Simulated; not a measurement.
K$_{2}$S (anti-fluorite, Fm-3m) at seven volumes, PBE (plane waves, PAW), scaled uniformly. One row is withheld.

| V (Å³/atom) | P (GPa) | gap on the k-mesh (eV) |
|---|---|---|
| 31.510 | ? | ? |
| 32.549 | 1.30 | 2.49 |
| 33.587 | 0.60 | 2.41 |
| 34.626 | 0.01 | 2.33 |
| 35.665 | -0.50 | 2.25 |
| 36.704 | -0.93 | 2.18 |
| 37.743 | -1.30 | 2.11 |

Task: Fit the shown pressures and predict the withheld one.

Result: P = (3/2)B₀(x^(7/2) − x^(5/2))[1 + (3/4)(B′ − 4)(x − 1)] with x = (V₀/V)^(2/3). Least squares on the six rows gives V₀ = 34.641 Å³/atom, B₀ = 18.2 GPa, B′ = 4.32. At V = 31.510, x = 1.0652 and P = 2.12 GPa. The run itself gave 2.13 GPa.

Task: Do the same for the gap.

Result: A parabola in y = ln(V/V₀) gives E_g = 2.33 + (-2.6)y + (1)y² eV; at y = -0.0947 that is 2.58 eV. The run gave 2.57 eV.

Symmetry was held in the PBE relaxation.

Potentials: the later of the program's two PAW sets.
